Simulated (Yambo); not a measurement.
G0W0@PBEsol for a free-standing CdI2 monolayer (symmetry P-3m1, slab cell 16.4 Å high) in Yambo. Reference settings: 6×6×1 Γ-centred k mesh, bands 5 to 126 and a 6 Ry block in the screening, 126 bands in G with the Bruneval-Gonze terminator, plasmon pole fitted at 27.2 eV, slab-truncated Coulomb interaction, stochastic integration of W near q = 0. The PBEsol gap Γ → M on this mesh is 2.46 eV; G0W0 gaps are taken between the same points.

The settings were changed. The gap went from 4.53 eV to 4.60 eV, and the shift of the valence edge from -1.00 eV to -0.89 eV.

Question: What was changed between the two runs?
A. 82 bands in G, no terminator
B. 82 bands in W, 82 bands in G
C. no stochastic integration of W
D. pole fitted at 40 eV

Answer: B, 82 bands in W, 82 bands in G. The others gave (gap, valence shift): pole fitted at 40 eV: 4.54, -1.03 eV; 82 bands in G, no terminator: 4.52, -0.68 eV; no stochastic integration of W: 5.28, -1.38 eV.

Spin-orbit coupling is not included.

Geometry relaxed with PBEsol; primitive cell a = b = 4.2207 Å, c = 16.4000 Å, α = β = 90.00°, γ = 120.00°.

This is a model layer cut from the bulk structure; whether it is stable on its own was not checked.

A shift is the quasiparticle energy of the state minus its PBEsol energy.
